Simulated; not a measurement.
**Tl₃S: what changed settings do**

All trials start from this input:

```yaml
crystal:
  lattice:
    - [-2.35097, 2.35097, 5.142801]
    - [2.35097, -2.35097, 5.142801]
    - [2.35097, 2.35097, -5.142801]
  atoms:
    - { symbol: Tl, position: [0.75, 0.25, 0.5] }
    - { symbol: Tl, position: [0.25, 0.75, 0.5] }
    - { symbol: Tl, position: [0.5, 0.5, 0.0] }
    - { symbol: S, position: [0.0, 0.0, 0.0] }
basis:
  ecutwfc: 420
kpoints:
  mp_grid: { grid: [4, 4, 4] }
hamiltonian:
  xc: pbe
scf:
  occupations: { method: gaussian, width: 0.1 }
output:
  forces: true
  stress: true
  eigenvalues: true
```

Command:

```bash
dft run input.yaml --threads 1 --pin off --max-ram 2048MiB --backend cpu --events-out ev --progress --plain --runs-dir out
```

The run converges in 6 SCF iterations on 13 irreducible k-points: pressure 0.08 GPa, no gap. The run took 4.3 s on 1 thread of Arm Neoverse N1, with other jobs on the host, peak memory 0.41 GiB.

These settings were drawn at random to show what each does; none of the numbers is a converged property of the crystal. Each trial's input is given as a difference from the reference's; energies are extrapolated to zero smearing where there is one, and pressure is positive in compression. Charged cells sit in a uniform background, and their pressures hang on that convention.

**Question.** Trial 1:

```diff
+total_charge: -1
 basis:
+  ecutrho_ratio: 2
+  precision: f64
 hamiltonian:
+  pseudopotentials: { kind: nc }
 scf:
-  occupations: { method: gaussian, width: 0.1 }
+  occupations: { method: tetrahedron }
+  max_iter: 73
```

What does the program give?

**Answer.** The run converges in 9 SCF iterations on 13 irreducible k-points: pressure 7.40 GPa (with the neutralising background of the charged cell) (unreliable at so low a cutoff), no gap. It took 19 s. It warns that the printed bands weren't solved further after the SCF; that the cutoff lies under the recommended one, 820 eV for these potentials; that forces and stress under tetrahedra may miss the energy's slope.

**Question.** Trial 2:

```diff
 crystal:
   atoms:
-    - { symbol: S, position: [0.0, 0.0, 0.0] }
+    - { symbol: S, position: [0.0, 0.0, 0.0], spin: 3.0 }
 basis:
-  ecutwfc: 420
+  ecutwfc: 260
 hamiltonian:
+  hubbard:
+    sites: [{ species: S, l: p, u_eff: 2.2 }]
+    projectors: ortho-atomic
 scf:
+  lower_state_search: "off"
 output:
+  populations: true
+magnetization:
+  spin_polarized: true
+  magnetic_field: [0, 0, 10]
```

What does the program give?

**Answer.** The program refuses the input:

```text
Error: inconsistent input (magnetization.magnetic_field, magnetization.spin_polarized): is a list, and a spin_polarized run has one axis for its moments and the field — type the one component along it in T, or set noncollinear: true in place of spin_polarized: true
```

Next try, with these keys changed back:

```diff
 crystal:
   atoms:
-    - { symbol: S, position: [0.0, 0.0, 0.0], spin: 3.0 }
+    - { symbol: S, position: [0.0, 0.0, 0.0] }
 scf:
-  lower_state_search: "off"
 output:
-  populations: true
-magnetization:
-  spin_polarized: true
-  magnetic_field: [0, 0, 10]
```

The run converges in 8 SCF iterations on 13 irreducible k-points: pressure 0.27 GPa, no gap. It took 3.4 s. It warns that the cutoff lies under the recommended one, 420 eV for these potentials; that the count of filled bands differs between k-points. Under a U the state reached may not be the lowest.

**Question.** Trial 3:

```diff
 basis:
-  ecutwfc: 420
+  ecutwfc: "35 Ry"
 kpoints:
-  mp_grid: { grid: [4, 4, 4] }
+  mp_grid: { grid: [2, 2, 2], shift: [0.25, 0.25, 0.25] }
 scf:
+  convergence: { dr2_threshold: "1e-6 eV" }
 output:
+  optics: { e_range: [0, 10], sigma: 0.2 }
```

How does this run end?

**Answer.** The run converges in 6 SCF iterations on 2 irreducible k-points: energy 47.2 meV per atom below the reference, pressure -0.34 GPa, no gap. It took 150 s. It warns that the SCF threshold is loose for the forces; that optics were asked on partly filled bands; that the SCF threshold is loose for the stress.

**Question.** Trial 4:

```diff
 scf:
-  occupations: { method: gaussian, width: 0.1 }
+  occupations: { method: gaussian, width: 0.2 }
```

What does the program give?

**Answer.** The run converges in 6 SCF iterations on 13 irreducible k-points: energy 0.20 meV per atom above the reference, pressure 0.13 GPa, no gap. It took 4.3 s.

**Question.** Trial 5:

```diff
 crystal:
   atoms:
-    - { symbol: Tl, position: [0.25, 0.75, 0.5] }
+    - { symbol: Tl, position: [0.25, 0.75, 0.5], spin: 3.0 }
 basis:
-  ecutwfc: 420
+  ecutwfc: 410
+  xc_grid: 3
 scf:
+  lower_state_search: "off"
+  mixing: { algorithm: broyden }
+  max_iter: 64
 output:
+  populations: true
+magnetization:
+  spin_polarized: true
```

How does this run end?

**Answer.** The run converges in 15 SCF iterations on 13 irreducible k-points: energy 0.23 meV per atom above the reference, pressure 0.08 GPa, no gap, cell moment 0.00 μB. It took 27 s. It warns that the cutoff lies under the recommended one, 420 eV for these potentials; that the starting moments were lost; that the state wasn't tested for a lower one.

**Question.** Trial 6:

```diff
 basis:
-  ecutwfc: 420
+  ecutwfc: 570
 kpoints:
-  mp_grid: { grid: [4, 4, 4] }
+  mp_grid: { grid: [1, 1, 1], shift: [0.71, 0.39, 0.15] }
+accuracy: low
```

How does this run end?

**Answer.** The run converges in 7 SCF iterations on 1 irreducible k-point: energy 315 meV per atom above the reference, pressure 0.34 GPa, largest force 0.578 eV/Å, no gap. It took 2.3 s.

**Question.** Trial 7:

```diff
 kpoints:
-  mp_grid: { grid: [4, 4, 4] }
+  mp_grid: { grid: [2, 2, 2], shift: [0.5, 0.5, 0.5] }
 scf:
+  convergence: { dr2_threshold: 0 }
+  max_iter: 50
```

What does the program give?

**Answer.** The program refuses the input:

```text
Error: invalid value for `scf.convergence.dr2_threshold`: must be finite and > 0; got 0 eV
```

Next try, with these keys changed back:

```diff
 scf:
-  convergence: { dr2_threshold: 0 }
```

The run converges in 7 SCF iterations on 3 irreducible k-points: energy 64.9 meV per atom above the reference, pressure 0.61 GPa, no gap. It took 2 s.

**Question.** Trial 8:

```diff
 basis:
-  ecutwfc: 420
+  ecutwfc: 490
 kpoints:
-  mp_grid: { grid: [4, 4, 4] }
+  mp_grid: { grid: [2, 2, 3], shift: [0.5, 0.5, 0.5] }
+  band_path: { path: [[0, 0, 0], [0.5, 0, 0], [0.5, 0.5, 0.5]], npoints: 4 }
 hamiltonian:
+  hubbard: { sites: [{ species: S, l: p, u_eff: 6.0 }] }
```

What happens?

**Answer.** The run converges in 8 SCF iterations on 5 irreducible k-points: pressure 1.15 GPa, largest force 0.085 eV/Å, no gap. It took 6.5 s. It warns that the count of filled bands differs between k-points; that the mesh lowers the symmetry.

**Question.** Trial 9 (volume scaled):

```diff
 crystal:
   lattice:
-    - [-2.35097, 2.35097, 5.142801]
-    - [2.35097, -2.35097, 5.142801]
-    - [2.35097, 2.35097, -5.142801]
+    - [-2.090413472, 2.090413472, 4.5728275963]
+    - [2.090413472, -2.090413472, 4.5728275963]
+    - [2.090413472, 2.090413472, -4.5728275963]
+total_charge: 0.1
 basis:
-  ecutwfc: 420
+  ecutwfc: "15 Ha"
 kpoints:
-  mp_grid: { grid: [4, 4, 4] }
+  mp_grid: { grid: [1, 1, 1] }
 hamiltonian:
-  xc: pbe
+  xc: lda
 scf:
-  occupations: { method: gaussian, width: 0.1 }
+  occupations: { method: cold, width: 0.19 }
+  max_iter: 30
+  convergence: { dr2_threshold: "1e-6 eV" }
```

What happens?

**Answer.** The run converges in 7 SCF iterations on 1 irreducible k-point: pressure 41.89 GPa (with the neutralising background of the charged cell), no gap. It took 1.3 s. It warns that the cutoff lies under the recommended one, 420 eV for these potentials; that the SCF threshold is loose for the forces; that the SCF threshold is loose for the stress.

**Question.** Trial 10:

```diff
-basis:
-  ecutwfc: 420
+basis: {}
 kpoints:
-  mp_grid: { grid: [4, 4, 4] }
+  mp_grid: { grid: [2, 2, 2], shift: [0.5, 0.5, 0.5] }
 hamiltonian:
-  xc: pbe
+  xc: lda
 scf:
+  eigensolver: { kind: davidson, full_accuracy: true }
+  max_iter: 40
```

What does the program give?

**Answer.** The run converges in 7 SCF iterations on 3 irreducible k-points: pressure -3.85 GPa, no gap. It took 3.2 s.